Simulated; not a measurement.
## From formation energies to a reaction energy: ZnSeS

Level of theory: DFT PBE, scalar-relativistic, plane waves, PAW. All cells share a 420 eV cutoff and Γ-centred k meshes spaced at most about 0.3 Å⁻¹ (about 0.25 or finer for metals, 2π included). No spin polarisation.

The zero of energy is the elements' standard structures at the same level; no fitted shifts are applied.

Temperature and zero-point effects are left out. No dispersion correction is applied, so the spacing and binding between layers, chains or molecules are poorly described (ZnSeS P3m1). The reference forms of S and Se are held partly by dispersion forces, which this level lacks.

A trial structure of ZnSeS (reached from: HfTeS type (P3m1); relaxed: space group P3m1 (No. 156), a = 3.724 Å, c = 4.702 Å) has a formation energy of -0.027 eV/atom. At its composition the lowest mixture among the elements and 6 reference phases computed alike (others may be missing) consists of these:

| phase | source | ΔE_f (eV/atom) |
| --- | --- | --- |
| Se (solid) | element | 0.000 |
| ZnS (F-43m) | COD | -0.822 |

Task: Write the balanced decomposition and find its energy per atom, per formula unit and per mole of formula units.

Result: Balancing Zn, Se and S gives ZnSeS → Se + ZnS. The left side holds 3 atoms, and the products take 1/3 (Se) and 2/3 (ZnS) of them. The mixture therefore lies at 1/3 × (0.000) + 2/3 × (-0.822) = -0.548 eV/atom. The reaction energy is -0.548 − (-0.027) = -0.521 eV/atom. Times 3 atoms that is -1.563 eV per ZnSeS, and times 96.485 it is -151 kJ per mole of ZnSeS. Decomposition is downhill, so the trial structure is unstable against this mixture.
